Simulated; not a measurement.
# ScAg (CsCl type): frozen-phonon scan

Starting cell, ScAg (CsCl type):

```
CELL_PARAMETERS angstrom
      6.67812     0.00000     0.00000
      0.00000     3.33906     0.00000
      0.00000     0.00000     3.33906
ATOMIC_POSITIONS crystal
  Sc 0.25000 0.50000 0.50000
  Sc 0.75000 0.50000 0.50000
  Ag 0.00000 0.00000 0.00000
  Ag 0.50000 0.00000 0.00000
```

The atoms are displaced by Q × the pattern below (from a DFPT mode at X = (0.5, 0.0, 0.0), largest move 1; Q in Å), at fixed cell. It is one choice among 2 degenerate patterns. (q is in reciprocal vectors of the primitive cell; the cell shown is doubled to hold the pattern.)

| atom | x | y | z |
|---|---|---|---|
| Sc1 | 0.000 | 0.000 | 1.000 |
| Sc2 | 0.000 | 0.000 | -1.000 |

Atoms not listed stay in place.

Level of theory: LDA (plane waves to 420 eV, PAW, scalar-relativistic). k mesh 7×14×14 (Γ-centred), Fermi-Dirac smearing 0.05 eV. Energies are smeared free energies. With partly filled bands, energies and forces of such displacements shift with the k mesh and the smearing. ScAg is run without spin polarisation. ScAg was relaxed with its symmetry unable to fall. ΔE is measured from the undisplaced structure.

| Q (Å) | ΔE (meV/cell) | −dE/dQ from forces (eV/Å) |
|---|---|---|
| -0.100 | 38.0 | 0.763 |
| -0.083 | 26.4 | 0.634 |
| -0.067 | 16.9 | 0.506 |
| -0.050 | 9.5 | 0.379 |
| -0.033 | 4.2 | 0.253 |
| -0.017 | 1.1 | 0.126 |
| 0.000 | 0.0 | 0.000 |
| 0.017 | 1.1 | -0.126 |
| 0.033 | 4.2 | -0.253 |
| 0.050 | 9.5 | -0.379 |
| 0.067 | 16.9 | -0.506 |
| 0.083 | 26.4 | -0.634 |
| 0.100 | 38.0 | -0.763 |

Read from the data:

| Quantity | Result |
|---|---|
| Energy at Q = 0.100 Å | 38.0 meV/cell |
| Space group of the distorted cell | Pmma (No. 51), lowered from Pm-3m |
| Symmetry of the curve | even: the same for both signs |
| Shape of the curve | a single well with its minimum at or next to zero displacement |
| Harmonic wavenumber from the curvature (finite differences) | 151 cm⁻¹ |
| Wavenumber by perturbation theory (DFPT, on another k mesh) | 151 cm⁻¹ |

(For displaced atoms, the force is minus the slope of the energy, and its curvature is a force constant, which sets phonon frequencies.)
